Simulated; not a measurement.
In plane-wave PAW PBEsol, B2O3 in the trigonal phase (P3_121; B on 6c, O on 6c, O on 3a) relaxes to a = 4.349 Å, c = 8.371 Å. B has 3 nearest neighbours from 1.37 Å (trigonal planar); O on 6c has 2 nearest neighbours from 1.37 Å (bent); O on 3a has 2 nearest neighbours from 1.37 Å (bent). Against the elements it lies at -2.38 eV/atom, with no fitted shifts.

It is gapped at this level: 6.37 eV (indirect). The screened hybrid HSE06 puts the gap at 8.45 eV. Electrons at the band edge weigh 1.6 mₑ (isotropic).

An equation-of-state fit gives a bulk modulus of 35.2 GPa. The relaxed-ion elastic constants in GPa are C11 = 159, C12 = 41.5, C13 = 5.1, C14 = -10.4, C33 = 49.6, C44 = 41.3. The elastic constants imply a Debye temperature near 663 K. Perturbation theory gives ε∞ = 2.90 (xx = yy), 2.85 (zz). Letting the ions move raises it to ε0 = 5.58 (xx = yy), 5.31 (zz). Born charges are B +2.48, O -1.66 to -1.64 e. Without the LO–TO term the highest mode at Γ lies at 180.4 meV.

The first step of the workflow began from a Materials Project structure, measured or hypothetical; the Crystallography Open Database files this formula in space group No. 152, but the cells were not matched. Its standing as an ambient phase is unchecked. Symmetry was held in the PBEsol relaxation; whether a distortion lowers the energy is not shown. The references are the lowest solids computed at this level, not always the standard phases (solids in place of the gases).

Potentials: the later of the program's two PAW sets.
